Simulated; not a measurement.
Single sheet of TaS₂ (a trial structure of the 1H type):

```yaml
crystal:
  lattice:
    - [3.31208, 0.00000, 0.00000]
    - [-1.65604, 2.86834, 0.00000]
    - [0.00000, 0.00000, 32.00000]
  periodic: [true, true, false]
  atoms:
    - { symbol: Ta, position: [0.00000, 0.00000, 0.50000] }
    - { symbol: S, position: [0.33333, 0.66667, 0.54895] }
    - { symbol: S, position: [0.33333, 0.66667, 0.45105] }
```

Method: DFT PBE+D3(BJ), scalar-relativistic, plane waves, PAW. Cutoff 420 eV; k points 15×15×1 on the computed 6-atom cell (Γ-centred); Gaussian smearing, width 0.10 eV; no spin polarisation. No periodic images along c.

Two copies are stacked at this cell; shifts count in fractions of a and b, turns are about the origin, and heights relax. Binding counts from two free sheets, negative where bound; one atom of each layer keeps its place in the plane.

(1) What binding, spacing and gap does each stacking have?

Spin-orbit coupling is left out, which matters for the bands of heavy elements. Spin polarisation was left out, and a magnetic state may lie lower.

## Answers

(1)
```tsv
stacking	binding (meV/Å²)	centre to centre (Å)	between outer atoms (Å)	gap (mesh and path)
Upper layer shifted by (0, 0)	-22.8	6.48	3.35	none (metal or semimetal)
Upper layer shifted by (0.333, 0.667)	-32.6	5.97	2.85	none (metal or semimetal)
Upper layer shifted by (0.667, 0.333)	-32.6	5.97	2.85	none (metal or semimetal)
Upper layer shifted by (0.5, 0)	-30.7	6.05	2.92	none (metal or semimetal)
Upper layer turned by 180 degrees and shifted by (0, 0)	-33.9	5.88	2.76	none (metal or semimetal)
Upper layer turned by 180 degrees and shifted by (0.333, 0.667)	-31.5	6.03	2.91	none (metal or semimetal)
Upper layer turned by 180 degrees and shifted by (0.667, 0.333)	-22.8	6.48	3.36	none (metal or semimetal)
Upper layer turned by 180 degrees and shifted by (0.5, 0)	-26.7	6.22	3.09	none (metal or semimetal)
```

Wall times, where recorded: PBE+D3(BJ) cell relaxation (3 atoms), 63 s; PBE+D3(BJ) relaxation (8 runs, 6 atoms), 1.8 to 6.2 min each. They ran on one thread (processor not recorded). The times give a sense of scale, and aren't a controlled comparison. The program was a development build.
